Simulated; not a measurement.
Relaxed-ion elastic tensor of Nb₂C in space group P-3m1 (No. 164; Nb on 2d, C on 1a) in GPa (Voigt order), the unnamed program at the PBE level (PAW); density 7.72 g/cm³, 14.18 Å³ per atom.

```
  404    140    119  -48.0    0.0    0.0
  140    404    119   48.0    0.0    0.0
  119    119    406    0.0    0.0    0.0
-48.0   48.0    0.0   49.3    0.0    0.0
  0.0    0.0    0.0    0.0   49.3  -48.0
  0.0    0.0    0.0    0.0  -48.0    132
```

Q: Is the crystal mechanically stable?

A: Yes: the smallest eigenvalue of C is 27.3 GPa.

Q: Work out the Voigt, Reuss and Hill averages.

A: K_V = 219, K_R = 219, K_H = 219; G_V = 102, G_R = 53.7, G_H = 77.7 GPa.

Q: Give Young's modulus, Poisson's ratio, Pugh's ratio and the universal anisotropy index.

A: E = 9KG/(3K + G) = 208 GPa; ν = 0.34; K/G = 2.81 (ductile by the Pugh limit of 1.75); A_U = 5G_V/G_R + K_V/K_R − 6 = 4.48.

Q: Estimate the sound speeds and the Debye temperature.

A: v_l = √((K + 4G/3)/ρ) = 6460 m/s, v_t = √(G/ρ) = 3170 m/s, mean 3560 m/s; Θ = (h/k)(3n/4πV)^(1/3) v_m = 438 K.

Q: Solve the Christoffel equation for the three sound speeds along x, y, z.

A: Eigenvalues of C_ijkl n_j n_l equal ρv². In km/s, slowest first: x 1.88, 4.46, 7.23; y 2.36, 4.13, 7.29; z 2.53, 2.53, 7.25.

Q: How much does each axis shrink under pressure?

A: Linear compressibilities β_i = Σ_j S_ij (j = 1 to 3): x 1.5, y 1.5, z 1.6 per TPa.

The first step of the workflow began from a Materials Project structure, measured or hypothetical; the Crystallography Open Database copy checked does not list it. Its standing as an ambient phase is unchecked. The cell was relaxed with PBE under the symmetry of its start; of distortions, only those at the zone centre were tested. No spin polarisation was allowed. As this level gives no gap, shear constants depend on the k-mesh and smearing (Fermi–Dirac, 0.1 eV here).

Potentials: the later of the program's two PAW sets.
